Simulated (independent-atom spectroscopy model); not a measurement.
Model calculation of the refractive index n = 1 − δ + i β from Henke atomic scattering factors, independent atoms; the tables cover 30 eV to 30 keV.

The intended calculation: KMg₃GaSi₃H₂O₁₂, density 2.937 g/cm³, photon energy 9251.7 eV.

Question: This was typed. What does the program do?

```yaml
formula: KMg3GaSi3H2O12
density: 2937   # g/cm3
photon_energy: 9251.7   # eV
```

Answer: It runs and returns δ = 6.999e-03, β = 9.073e-05. The density was typed in kg/m³, 1000 times too large, and δ and β scale with it. The sound input gives δ = 6.999e-06 and β = 9.073e-08.
